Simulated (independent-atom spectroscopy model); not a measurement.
Simulated without chemical shifts from Dirac-Slater cross sections, dipole angular factors and TPP-2M paths; analyser transmission is flat. The TPP-2M gap parameter is set to 0, which shortens the paths if the solid is an insulator. Listed are full shells bound by more than 14 eV, with kinetic energy above 150 eV and area above 1 % of the strongest (a doublet is listed only if both partners pass the cuts on binding and kinetic energy, and then whole if its stronger partner passes 1 %); Auger lines and the 2s levels of N, O and F are left out, and shallow levels are bands in real solids. Conditions: photon energy 1486.7 eV, 54.7° between source and analyser; density 13.219 g/cm³.

Q: Every element of the compound shows at least one peak. Which elements are present, and in what ratio?

| binding energy (eV) | relative intensity |
| --- | --- |
| 20.1 | 2.6 |
| 21.6 | 1.4 |
| 38.9 | 1.5 |
| 51.7 | 10.6 |
| 65.3 | 4.5 |
| 71.2 | 87.0 |
| 74.5 | 68.3 |
| 101.7 | 4.6 |
| 134.2 | 14.5 |
| 136.0 | 10.0 |
| 270.0 | 19.9 |
| 280.3 | 10.2 |
| 314.6 | 100.0 |
| 331.6 | 67.9 |
| 358.7 | 8.1 |
| 519.4 | 44.6 |
| 609.1 | 15.4 |
| 725.4 | 12.6 |

In this model the signal per atom, relative to the largest, is 0.397 for the peak at 270.0, 1.00 for the peak at 314.6.

A: SrPt₂. Assignments: 20.1 Sr 4p3/2, 21.6 Sr 4p1/2, 38.9 Sr 4s, 51.7 Pt 5p3/2, 65.3 Pt 5p1/2, 71.2 Pt 4f7/2, 74.5 Pt 4f5/2, 101.7 Pt 5s, 134.2 Sr 3d5/2, 136.0 Sr 3d3/2, 270.0 Sr 3p3/2, 280.3 Sr 3p1/2, 314.6 Pt 4d5/2, 331.6 Pt 4d3/2, 358.7 Sr 3s, 519.4 Pt 4p3/2, 609.1 Pt 4p1/2, 725.4 Pt 4s. Intensity over signal per atom gives Sr 19.9/0.397 ≈ 50, Pt 100.0/1.00 ≈ 100, in the ratio 1 : 2.
